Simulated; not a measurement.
MgSe:
```xyz
4
Lattice="4.2229 0.0000 0.0000 -2.1114 3.6571 0.0000 0.0000 0.0000 6.8147" Properties=species:S:1:pos:R:3 pbc="T T T"
Mg     2.1114     1.2190     3.3946
Mg     0.0000     2.4381     6.8019
Se     2.1114     1.2190     5.9756
Se     0.0000     2.4381     2.5682
```

x, y and z are the axes in which the lattice vectors are written.

Q: Give the high-frequency dielectric tensor and the Born effective charge tensors of the independent atoms from DFPT, plane-wave PAW r²SCAN.

A: 
ε∞:
```
4.20  0.00  0.00
0.00  4.20  0.00
0.00  0.00  4.30
```
Z* of atom 1 (Mg), rows: field, columns: displacement, in e:
```
1.88  0.00  0.00
0.00  1.88  0.00
0.00  0.00  1.96
```
Z* of atom 3 (Se), rows: field, columns: displacement, in e:
```
-1.88   0.00   0.00
 0.00  -1.88   0.00
 0.00   0.00  -1.96
```

Static charges for comparison (Bader): Mg1 +1.65, Se3 -1.65 e. Born charges measure polarisation by displacement and can exceed these by far.

Space group P6_3mc (wurtzite). The first step of the workflow began from a Materials Project structure, measured or hypothetical; the Crystallography Open Database copy checked does not list it. COD files the formula under space group No. 225. Whether it is the stable phase at ambient conditions was not checked. The r²SCAN relaxation kept the symmetry of its start; whether a distortion lowers the energy is not shown. Scalar-relativistic: spin–orbit coupling is off unless named, which matters more the heavier the elements.

Potentials: the earlier of the program's two PAW sets.
